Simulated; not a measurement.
YCo₃B₂:
Space group P6/mmm (No. 191); a = b = 5.0134 Å, c = 3.0002 Å, α = β = 90.00°, γ = 120.00°

| atom | site | symmetry | x | y | z |
|---|---|---|---|---|---|
| Co | 3g | mmm | 0.5000 | 0.5000 | 0.5000 |
| Y | 1a | 6/mmm | 0.0000 | 0.0000 | 0.0000 |
| B | 2c | -6m2 | 0.3333 | 0.6667 | 0.0000 |

Relaxed at zero pressure with the unnamed program at the PBE level (PAW).

The volume is raised by 6 % and shape and atoms relax at that volume. What pressure results, and how do the axes share the change?

-10.6 GPa; a 1.9 %, b 1.9 %, c 2.1 %; the energy rises by 23 meV/atom.

Give the new structure.


Space group P6/mmm (No. 191); a = 5.108 Å, b = 5.108 Å, c = 3.063 Å, α = 90.00°, β = 90.00°, γ = 120.00°

```tsv
atom	site	symmetry	x	y	z
Co	3g	mmm	0.5000	0.5000	0.5000
Y	1a	6/mmm	0.0000	0.0000	0.0000
B	2c	-6m2	0.3333	0.6667	0.0000
```

The phase is kept; no other phase was compared at this pressure.

The workflow started from an entry of the Crystallography Open Database (COD). Whether it is the stable phase at ambient conditions was not checked. Symmetry was held in the PBE relaxation; its stability against distortions is not shown here. The workflow began spin-polarised and lost its moments.

Potentials: the later of the program's two PAW sets.
